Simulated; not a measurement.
**CdClO₄: settings compared**

The command:

```bash
dft run input.yaml --threads 1 --pin off --max-ram 2560MiB --backend cpu --events-out ev --progress --plain --runs-dir out
```

The input file (plane waves):

```yaml
crystal:
  lattice:
    - [0.0, 3.55914, 3.55914]
    - [3.55914, 0.0, 3.55914]
    - [3.55914, 3.55914, 0.0]
  atoms:
    - { symbol: Cd, position: [0.5, 0.5, 0.5] }
    - { symbol: Cl, position: [0.0, 0.0, 0.0] }
    - { symbol: O, position: [0.127, 0.127, 0.127] }
    - { symbol: O, position: [0.619, 0.127, 0.127] }
    - { symbol: O, position: [0.127, 0.127, 0.619] }
    - { symbol: O, position: [0.127, 0.619, 0.127] }
  symmetry: { tolerance: 0.0003 }
kpoints:
  mp_grid: { grid: [5, 5, 5], shift: [0, 0, 0] }
magnetization:
  spin_polarized: false
scf:
  occupations: { method: cold, width: 0.0154 }
hamiltonian:
  pseudopotentials: { kind: paw }
  xc: r2scan
basis:
  ecutwfc: 500
output:
  forces: true
  stress: true
  eigenvalues: true
```

Origin of the cell: a known structure type with other elements, at an estimated volume, so it need not be a known compound.

Output of this run (shortened):

```
Pseudopotentials: kind: paw
Pseudopotential: Cd, paw, valence charge 20, recommended cutoff 500 eV (meta_gga), Cd.paw
Pseudopotential: Cl, paw, valence charge 7, recommended cutoff 500 eV (meta_gga), Cl.paw
Pseudopotential: O, paw, valence charge 6, recommended cutoff 500 eV (meta_gga), O.paw
Functional definition: r2SCAN
  exchange = r2scan_x(k0 = k0, k1 = k1, a1 = a1)
  correlation = r2scan_c
Crystal: 6 atoms, lattice volume = 90.171 Å³
Basis set: ecut = 500 eV, 2277 PW (Γ), exchange–correlation on 160×160×160 points (64 copies of the dense FFT grid, shifted against one another)
Bands: 32, of which v1, the nominal top of the filled ones, is band 26 counted from 1 (25 counted from 0)
Symmetry: 24 space group operations
[… 11 lines left out …]
Initial density: superposition of atomic densities (neutral atoms: chi_scale 0, normalization atom), corrected by the library's trained network
Functional: x = r2scan, c = r2scan; τ floored in thin density (d = 2e-4 eV/Å³)
SCF iter   1: F=—  HF=-11614.005129 eV  Δρ=1.31e-2  dr2=1.93e-1  dr2_τ=3.68e-1
SCF iter   2: F=—  HF=-11614.031661 eV  S|Δr|=    0.00e0  Δρ=5.10e-3  dr2=2.81e-2  dr2_τ=4.58e-3  defer=13
SCF iter   3: F=—  HF=-11614.034083 eV  S|Δr|=    0.00e0  Δρ=3.74e-3  dr2=2.63e-2  dr2_τ=3.96e-4  defer=3
SCF iter   4: F=—  HF=-11614.029041 eV  S|Δr|=    0.00e0  Δρ=2.66e-3  dr2=1.36e-2  dr2_τ=1.52e-4  defer=3
SCF iter   5: F=—  HF=-11614.026491 eV  S|Δr|=    0.00e0  Δρ=1.90e-3  dr2=5.84e-3  dr2_τ=1.22e-4  defer=7
SCF iter   6: F=—  HF=-11614.024663 eV  S|Δr|=    0.00e0  Δρ=7.60e-4  dr2=5.77e-4  dr2_τ=2.20e-5  defer=7
SCF iter   7: F=—  HF=-11614.024578 eV  S|Δr|=    0.00e0  Δρ=1.05e-4  dr2=1.18e-5  dr2_τ=9.98e-7  defer=7
SCF iter   8: F=—  HF=-11614.024570 eV  S|Δr|=    0.00e0  Δρ=2.25e-5  dr2=4.70e-7  dr2_τ=3.41e-8  defer=7
SCF iter   9: F=-11614.024570 eV  HF=-11614.024570 eV  S|Δr|=    0.00e0  Δρ=4.48e-6  dr2=1.90e-8  dr2_τ=2.47e-9
SCF 1 converged in 9 iterations: F = -11614.024570 eV  dr2 = 1.90e-8
SCF converged after 9 iterations
Stability not checked: this state was not tested for a lower state beside it, because cold or Methfessel-Paxton smearing, or corrected tetrahedra, fill the levels in a way that the test cannot read (fill_not_monotonic; […]
Free energy (F): -11614.024570 eV
Harris-Foulkes:  -11614.024570 eV  (|F-HF|=5.75e-9)
Internal energy: -11614.023881 eV  (E = F + TS)
E sigma→0 (E₀):  -11614.024341 eV
Entropy (-TS):   -0.000689 eV (-0.115 meV/atom)
Fermi energy:    6.823086 eV
--- Per-component energies (eV) ---
  E_band       = -712.911488
  E_kinetic    = 1366.148315
  E_local      = -5657.812478  (includes V_loc(G=0)·N_el)
  E_nonlocal   = 252.913164
  E_hartree    = 2387.478433
  E_xc         = -559.390498
  E_vxc        = -797.174546  (∫ρ·V_xc dr)
  E_paw        = -5411.446274  (= ΣΔE_a)
  E_vpaw       = -705.000065  (= ΣTr[D̂ρ^β])
  E_aug_tail   = 0.004000  (compensation charges beyond the density's cutoff)
  E_vtau       = 53.059044  (kinetic-family band-sum trace: ∫τ·v_τ [+ j·A + Jᵃ·Aᵃ] dr)
  E_ewald      = -3991.089602
  E_core_change = -0.828941  (= ΣΔE_core)
  E_smearing   = -0.000689  (= −TS)
  Σ components = -11614.024570   (vs F -11614.024570, Δ=0.00e0)
--- Forces (eV/Å), atoms counted from 1 ---
  atom   1  Cd     0.000000    -0.000000     0.000000
  atom   2  Cl     0.000000    -0.000000    -0.000000
  atom   3  O     -2.475895    -2.475895    -2.475895
  atom   4  O     -2.475895     2.475895     2.475895
  atom   5  O      2.475895     2.475895    -2.475895
  atom   6  O      2.475895    -2.475895     2.475895
  max |Σ_I F_I| component: 1.33e-15 eV/Å
--- Stress (GPa, compression-positive) ---
       -9.506940       0.000000      -0.000000
        0.000000      -9.506940       0.000000
       -0.000000       0.000000      -9.506940
  P = ⅓ Tr σ = -9.5069 GPa (-95.069 kbar)
```

The same input was run again with these changes:

1. `magnetization` { spin_polarized: false } → { spin_polarized: true } (starts: flip); typed moments: none
2. `basis.ecutwfc` 500 → "550 eV"
3. `scf.initial_density.chi_scale` default → 0.3; `hamiltonian.dispersion` default → d4
4. `scf.occupations.method` cold → fermi_dirac; `scf.occupations.width` 0.0154 → 0.005; `scf.n_extra_bands` default → 16; `accuracy` default → medium

```tsv
run	end	SCF iterations	P (GPa)	max force component (eV/Å)	moment (μB)	ΔE(σ→0) (meV/atom)
base	converged	9	-9.51	2.476	–	0
1	converged	13	-8.98	2.521	0.76	-0.60
2	converged	9	-9.51	2.476	–	-1.11
3	converged	11	-10.30	2.479	–	–
4	converged	9	-9.51	2.476	–	0.01
```

Energies are compared only where functional, datasets, charge and starting cell are the same.

Caveats of the base run: no moments, though an odd count or open d shells may carry them; the k mesh is coarse if the cell is a metal.

Run 1: one start, so the magnetic state may not be the lowest; spin is on but no moment was typed.

Time of the base run: 10 s on 1 thread of Arm Neoverse V1, with other jobs on the host, peak memory 0.58 GiB, from the program's own first density.
